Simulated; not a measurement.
## A decomposition energy, worked out: HfBe

The calculation used an electronic-structure code, DFT PBE, scalar-relativistic, plane waves, PAW. Settings: cutoff 420 eV, Γ-centred meshes spaced at most about 0.3 Å⁻¹, and about 0.25 Å⁻¹ or finer for metals (2π included), Gaussian smearing. No spin polarisation.

The zero of energy is the elements' standard structures at the same level; no fitted shifts are applied.

All energies are static (0 K, no zero-point motion). Spin–orbit coupling, which can matter for Hf, is left out.

A trial structure of HfBe (reached from: rock salt type (Fm-3m); relaxed: space group Fm-3m (No. 225), a = 5.101 Å) has a formation energy of 0.372 eV/atom. At its composition the lowest mixture among the elements and 6 reference phases computed alike (others may be missing) consists of these:

| phase | source | ΔE_f (eV/atom) |
| --- | --- | --- |
| Hf (solid) | element | -0.001 |
| HfBe5 (P6/mmm) | Materials Project | -0.225 |

The lowest database cell of Hf (-0.001) lies slightly below the reference, hence the non-zero entry.

**Question.** Write the balanced decomposition and find its energy per atom, per formula unit and per mole of formula units.

**Answer.** Balancing Hf and Be gives 5 HfBe → 4 Hf + HfBe5. The left side holds 10 atoms, and the products take 4/10 (Hf) and 6/10 (HfBe5) of them. The mixture therefore lies at 4/10 × (-0.001) + 6/10 × (-0.225) = -0.135 eV/atom. The reaction energy is -0.135 − (0.372) = -0.507 eV/atom. Times 2 atoms that is -1.014 eV per HfBe, and times 96.485 it is -98 kJ per mole of HfBe. Decomposition is downhill, so the trial structure is unstable against this mixture.
